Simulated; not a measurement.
**Question.** InF3 in space group R-3c (No. 167; In on 6b, F on 18e) is relaxed with PBEsol in a plane-wave PAW code. What lattice parameters of the conventional cell result?

**Answer.** a = 5.397 Å, c = 14.494 Å.

**Question.** Give the free coordinates with the occupied sites.

**Answer.** In one choice of origin and axes:

| atom | site | symmetry | x | y | z |
|---|---|---|---|---|---|
| In | 6b | -3. | 0.0000 | 0.0000 | 0.0000 |
| F | 18e | .2 | 0.3769 | 0.3769 | 0.2500 |

**Question.** Is it a metal or does it have a gap at this level?

**Answer.** A gap of 4.17 eV, indirect.

The first step of the workflow began from a Materials Project structure, measured or hypothetical; the Crystallography Open Database files this formula in space group No. 167, but the cells were not matched. Whether it is the stable phase at ambient conditions was not checked. The cell was relaxed with PBEsol under the symmetry of its start; whether a distortion lowers the energy is not shown. Spin–orbit coupling is left out wherever it is not named.

Potentials: the later of the program's two PAW sets.
